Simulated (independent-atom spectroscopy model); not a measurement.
# YbMn₄Cu₃O₁₂: electron backscattering and penetration

Material: YbMn₄Cu₃O₁₂, density 6.426 g/cm³ (from a DFT-relaxed cell). Monte Carlo simulation with 6000 electron tracks, free-atom Dirac elastic cross sections and the Joy-Luo stopping power; no straggling, secondaries or channelling.

Beam tilt 30° from the normal.

```tsv
beam (keV)	backscatter coefficient	mean exit energy / beam energy	depth holding 99 % of tracks (nm)	median deposition depth (nm)	radius holding 90 % of exits (nm)
5	0.31	0.68	140	44	82
7	0.32	0.69	240	73	140
50	0.33	0.70	6500	2000	3900
```

Run: 1.6 s of CPU time on 1 thread of Intel(R) Xeon(R) Processor @ 2.60GHz (shared host), peak memory 0.87 GiB.
